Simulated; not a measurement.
Question: Each is relaxed and computed with DFT-r²SCAN with PAW potentials. Which is the only metal?
A. LaOF, R-3m (La on 6c, O on 6c, F on 6c)
B. SiC, wurtzite
C. La2O3, La2O3 or Ni2Al3 type
D. LaSi3Ru, I4mm (La on 2a, Si on 2a, Si on 4b, Ru on 2a)

Answer: D, LaSi3Ru, I4mm (La on 2a, Si on 2a, Si on 4b, Ru on 2a). LaSi3Ru: metal; SiC: gap 2.65 eV (indirect); La2O3: gap 4.23 eV (indirect); LaOF: gap 4.67 eV. Standing as an ambient phase not checked: LaSi3Ru, I4mm (La on 2a, Si on 2a, Si on 4b, Ru on 2a); LaOF, R-3m (La on 6c, O on 6c, F on 6c). All cells were relaxed under the symmetry of their starts (and spin orders); stability against distortions was not tested throughout. Rows with no word on spin ran without spin polarisation. Scalar-relativistic: spin–orbit coupling is off unless named, which matters more the heavier the elements.

Potentials: the later of the program's two PAW sets.
